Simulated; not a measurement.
ZrSiO4 (zircon type, space group I4_1/amd)

```yaml
crystal:
  lattice:
    - [-3.33873, 3.33873, 3.01174]
    - [3.33873, -3.33873, 3.01174]
    - [3.33873, 3.33873, -3.01174]
  atoms:
    - { symbol: O, position: [0.13590, 0.31966, 0.81624] }
    - { symbol: O, position: [0.61410, 0.93034, 0.68376] }
    - { symbol: O, position: [0.24658, 0.93034, 0.31624] }
    - { symbol: O, position: [0.50342, 0.31966, 0.18376] }
    - { symbol: O, position: [0.68034, 0.86410, 0.18376] }
    - { symbol: O, position: [0.06966, 0.75342, 0.68376] }
    - { symbol: O, position: [0.06966, 0.38590, 0.31624] }
    - { symbol: O, position: [0.68034, 0.49658, 0.81624] }
    - { symbol: Si, position: [0.50000, 0.50000, 0.00000] }
    - { symbol: Si, position: [0.25000, 0.75000, 0.50000] }
    - { symbol: Zr, position: [0.75000, 0.25000, 0.50000] }
    - { symbol: Zr, position: [0.00000, 0.00000, 0.00000] }
```

The atoms are displaced by Q × the pattern below (from a DFPT mode at Γ, largest move 1; Q in Å), at fixed cell.

```csv
atom,x,y,z
O1,-1.000,0.000,0.000
O2,1.000,0.000,0.000
O3,-1.000,0.000,0.000
O4,1.000,0.000,0.000
O5,0.000,1.000,0.000
O6,0.000,1.000,0.000
O7,0.000,-1.000,0.000
O8,0.000,-1.000,0.000
```

Atoms not listed stay in place.

The numbers are results of PBE (plane waves to 420 eV, PAW, scalar-relativistic), not measurements. k mesh 6×6×6 (Γ-centred), Fermi-Dirac smearing 0.05 eV. E stands for the smeared free energy. ZrSiO4 is run without spin polarisation. ZrSiO4 was relaxed with its symmetry unable to fall. ΔE is measured from the undisplaced structure.

```csv
Q (Å),ΔE (meV/cell)
-0.1000,153.2
-0.0833,withheld
-0.0667,67.7
-0.0500,38.0
-0.0333,16.9
-0.0167,4.2
0.0000,0.0
0.0167,4.2
0.0333,16.9
0.0500,38.0
0.0667,67.7
0.0833,withheld
0.1000,153.2
```

Fit an even polynomial form (powers 2, 4) to the given rows and predict ΔE at Q = -0.0833.

Least squares on the 11 given rows: ΔE = (15150)·Q² + (16770)·Q⁴, in meV/cell with Q in Å; root-mean-square residual 0.04 meV/cell. At -0.0833 the fit gives 105.9 meV/cell; the calculation gives 106.1 meV/cell, so the interpolation is off by -0.2 (-0.2 %). The quadratic term alone would give 105.1 meV/cell.

(A displaced cell: forces are minus the slopes of the energy, force constants its curvatures, and phonons follow from these.)
